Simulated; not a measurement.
# What DFT gives for GaFe

```
Fe Ga
1.0
     3.44337    0.00000    0.00000
     0.00000    3.44337    0.00000
     0.00000    0.00000    5.03908
Fe Ga
2 2
Cartesian
  0.0000 0.0000 0.0000
  1.7217 1.7217 0.0000
  0.0000 1.7217 1.3367
  1.7217 0.0000 3.7024
```

Single point with PBE, with U_eff = 4.95 eV on Fe d (all-electron-ortho-atomic projectors), spin-orbit coupling. Cutoff 420 eV, PAW datasets, 5×5×4 Γ-centred k mesh, methfessel-paxton filling (width 0.0288 eV).

Magnetic state (reached from a saved solution, and it need not be the lowest): Fe1 along (0.00, 0.00, 1.00), Fe2 along (0.00, 0.00, 1.00).

Question: Is there a gap?

Answer: It is a metal, with about 1.6 states/eV a cell as the mean within 0.25 eV of the Fermi level, mostly Ga p (49 %) and Fe d (36 %).

Question: Give the spin moments.

Answer: Fe1 2.43, Fe2 2.43 μB of spin moment in Bader basins; net size 4.89 μB a cell.

Question: How is the charge shared?

Answer: Bader charges in e: Ga +0.07, Fe -0.07. In the mean Ga gives up most and Fe takes most.

Question: Where is the largest force?

Answer: The largest is on Ga3 (and as large on other atoms): 7.72 eV/Å, components (0.00, -0.13, 7.72). It makes 127° with the line to a nearest neighbour, Fe1 at 2.18 Å.

Origin: a known structure type with other elements, at an estimated volume, so it need not be a known compound. Caveats: the state breaks the symmetry of the cell; the k mesh is coarse if the cell is a metal; atoms or cell far from equilibrium; the SCF threshold is loose for a stress.

Timing: the run behind this (4 atoms in its input) took 2.4 min of wall time on 2 threads (processor not recorded). The program was a development build.
